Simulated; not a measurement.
Molecular dynamics on a 1×1×1 supercell (4 atoms) of ZnCdO2 (ordering on zincblende), relaxed with r2SCAN. Forces come from PBE in a PAW code: constant energy and volume (NVE), velocities drawn at 1300 K, steps of 1.5 fs. Classical nuclei, no spin polarisation; a few dozen steps show the first response, not equilibrium. The structure comes from a prototype and may be hypothetical.

```yaml
crystal:
  lattice:
    - [1.6815571675, 0.9708474833, 5.6709035814]
    - [-1.6815571675, 0.9708474833, 5.6709035814]
    - [0.0, -1.9416949666, 5.6709035814]
  atoms:
    - { symbol: Zn, position: [0.9994641418, -0.0005358582, -0.0005358582] }
    - { symbol: Cd, position: [0.4967756397, 0.4967756397, 0.4967756397] }
    - { symbol: O, position: [0.3679561402, 0.3679561402, 0.3679561402] }
    - { symbol: O, position: [0.8858040782, 0.8858040782, 0.8858040782] }
kpoints:
  mp_grid: { grid: [4, 4, 4] }
hamiltonian:
  xc: pbe
scf:
  occupations: { method: fermi_dirac, width: 0.112 }
md:
  ensemble: nve
  temperature: 1300
  timestep: 1.5
  n_steps: 20
  initial_velocities: maxwell_boltzmann
  seed: 5988
```

Run as `dft run input.yaml --threads 4 --pin off --max-ram 3686MiB --backend cpu --events-out ev --progress --plain --runs-dir out`.

Question: What wall time did it need on 4 threads of Arm Neoverse N1, with other jobs on the host, and what peak of host memory did it reach?

Answer: About 28 s, with a peak of 0.43 GiB.

```
step  t (fs)  T (K)  free energy F from step 0 (meV/atom)  kinetic energy (meV/atom)  largest force (eV/Å)
   0       0   1300                                   0.0                      126.0                  0.10
   1     1.5   1284                                   1.5                      124.5                  0.27
   2       3   1243                                   5.5                      120.5                  0.52
   3     4.5   1177                                  11.9                      114.1                  0.79
   4       6   1088                                  20.5                      105.5                  1.09
   5     7.5    979                                  31.1                       95.0                  1.40
   6       9    856                                  43.2                       82.9                  1.72
   7    10.5    723                                  56.1                       70.1                  2.03
   8      12    589                                  69.1                       57.1                  2.33
   9    13.5    462                                  81.5                       44.8                  2.60
  10      15    350                                  92.4                       33.9                  2.82
  11    16.5    261                                 101.0                       25.3                  2.98
  12      18    201                                 106.8                       19.5                  3.06
  13    19.5    173                                 109.6                       16.8                  3.07
  14      21    176                                 109.3                       17.1                  3.01
  15    22.5    208                                 106.2                       20.1                  2.87
  16      24    262                                 100.8                       25.4                  2.68
  17    25.5    334                                  93.9                       32.4                  2.45
  18      27    415                                  86.0                       40.2                  2.20
  19    28.5    498                                  77.8                       48.3                  1.93
  20      30    579                                  70.0                       56.1                  1.75
```

The temperature starts at 1300 K, is lowest at step 13 (173 K, 19.5 fs) and ends at 579 K. The atoms start on their lattice sites with kinetic energy alone, so much of it first passes into potential energy. The conserved energy stays within 0.33 meV an atom. 

Positions (Å) and forces (eV/Å) at step 20:
```
Zn   1.663   0.943   5.572    -0.161   0.431   1.688
Cd  -0.008  -0.011   8.498     1.143   0.296  -1.193
O   -0.016   0.197   6.282     0.185  -0.557   0.211
O    0.144  -0.009  15.088    -1.167  -0.171  -0.705
```
